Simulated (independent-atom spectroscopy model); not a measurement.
## X-ray reflectivity of SiO₂ / Si

Calculated: specular X-ray reflectivity by Parratt recursion with Névot-Croce roughness and Henke factors; no beam divergence or background; θ is the grazing angle of incidence, not 2θ. Photon energy 8047.8 eV; layers from the top.

```tsv
layer	density (g/cm³)	thickness (nm)	roughness of its top (nm)
SiO₂	2.19	11.9	0.29
Si	2.33	substrate	0.99
```

```csv
θ (°),log₁₀ R
0.1,-0.01
0.15,-0.01
0.2,-0.03
0.25,-1.00
0.3,-1.58
0.35,-1.87
0.4,-2.10
0.45,-2.33
0.5,-2.57
0.55,-2.81
0.6,-3.00
0.65,-3.13
0.7,-3.23
0.75,-3.34
0.8,-3.46
0.85,-3.60
0.9,-3.73
0.95,-3.85
1,-3.94
1.05,-4.01
1.1,-4.09
1.15,-4.17
1.2,-4.27
1.25,-4.36
1.3,-4.45
1.35,-4.52
1.4,-4.59
1.45,-4.65
1.5,-4.72
1.55,-4.79
1.6,-4.86
1.65,-4.93
1.7,-5.00
1.75,-5.06
1.8,-5.12
1.85,-5.18
1.9,-5.24
1.95,-5.30
2,-5.36
2.05,-5.42
```

The reflectivity stays below one half from 0.25° on. Away from its ends the grid shows no minima deeper than 0.02 in log₁₀ R, and log₁₀ R is -5.4 at 2.05°.
